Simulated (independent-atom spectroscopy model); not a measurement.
Calculated thin-foil intensities (RBEB ionisation, xraylib yields and rates) for an ideal detector. Only a fixed set of main lines is modelled (Kα, Kβ; from Sc Lℓ, Lη, Lα, Lβ1-4,6,15, Lγ1-3; from Gd Mα and Mβ, which are rough), and Siegbahn partners within 80 eV are merged at their weighted mean. Lines under 0.5 % are left out. Conditions: 60 keV beam, spectrum up to 10 keV.

Problem. Which composition gives this spectrum?

```csv
energy (keV),relative intensity
0.395,4.6
0.401,1.6
0.452,11.1
0.458,4.1
0.525,100.0
0.529,1.5
2.010,40.1
2.136,1.8
4.509,41.3
4.932,5.4
```

In this model the signal per atom, relative to the largest, is 1.00 for the peak at 4.509, 0.605 for the peak at 0.525, 0.970 for the peak at 2.010.

A. Ti₂PO₄
B. TiP₂O₇
C. TiPO₄
D. Ti₆P₂O

Solution. C. Assignments: 0.395 Ti Lℓ, 0.401 Ti Lη, 0.452 Ti Lα1,2, 0.458 Ti Lβ1, 0.525 O Kα1,2, 0.529 Ti Lβ3,4, 2.010 P Kα1,2, 2.136 P Kβ1,3, 4.509 Ti Kα1,2, 4.932 Ti Kβ1,3. Intensity over signal per atom gives Ti 41.3/1.00 ≈ 41, O 100.0/0.605 ≈ 170, P 40.1/0.970 ≈ 41, in the ratio 1 : 4 : 1.
